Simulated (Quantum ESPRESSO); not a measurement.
# Quadrupole interaction in Cs2NaScF6 (changed cell)

```yaml
crystal:
  lattice:
    - [0.00000, 4.54141, 4.40652]
    - [4.54141, 0.00000, 4.40652]
    - [4.54141, 4.54141, 0.00000]
  atoms:
    - { symbol: Cs, position: [0.75000, 0.75000, 0.75000] }
    - { symbol: Cs, position: [0.25000, 0.25000, 0.25000] }
    - { symbol: Na, position: [0.50000, 0.50000, 0.50000] }
    - { symbol: Sc, position: [0.00000, 0.00000, 0.00000] }
    - { symbol: F, position: [0.77392, 0.22608, 0.22608] }
    - { symbol: F, position: [0.22608, 0.77392, 0.77392] }
    - { symbol: F, position: [0.22608, 0.77392, 0.22608] }
    - { symbol: F, position: [0.77392, 0.22608, 0.77392] }
    - { symbol: F, position: [0.23197, 0.23197, 0.76803] }
    - { symbol: F, position: [0.76803, 0.76803, 0.23197] }
```
The cell was made here from a computed Materials Project entry: strained by -2 % along the cube axis and by +1 % across it, atoms relaxed (PBE without dispersion, pw.x of a modified build of Quantum ESPRESSO, symmetry kept). The parent is Cs2NaScF6 in Fm-3m; whether this form has been observed was not checked. Stability against distortions was not tested. The run has no spin polarisation.

Convention: |Vzz| is the largest principal value, η_Q = (Vxx − Vyy)/Vzz, |C_Q| = |eQVzz/h|. Cores are frozen. Against all-electron runs on small test molecules, this scheme's |Vzz| missed by −11 % on Sc, −6 to +4 % (−29 % in KF) on F. Cs, Na had no test against all-electron runs. Spin–orbit coupling is left out, a limit on Cs.

Quadrupole moments taken as inputs (sizes, barn, from the tables of PySCF and pymatgen): ¹³³Cs 0.00343, ²³Na 0.104, ⁴⁵Sc 0.22.

What do the calculations give at each independent site (field gradients by the PAW reconstruction of the field gradient on a scalar-relativistic PBE ground state (Quantum ESPRESSO, JTH datasets), 30 Ha, k-mesh 5×5×5 through Γ)?


| site | site symmetry | Vzz (a.u.) | η_Q | ∣C_Q∣ (MHz) |
|---|---|---|---|---|
| Cs (atoms 1, 2) | -4m2 | 0.024 | 0.00 | 0.020 (¹³³Cs) |
| Na (atom 3) | 4/mmm | -0.059 | 0.00 | 1.44 (²³Na) |
| Sc (atom 4) | 4/mmm | -0.032 | 0.00 | 1.64 (⁴⁵Sc) |
| F1 (atoms 5, 6, 7, 8) | m2m | 0.333 | 0.07 | – |
| F2 (atoms 9, 10) | 4mm | 0.322 | 0.00 | – |
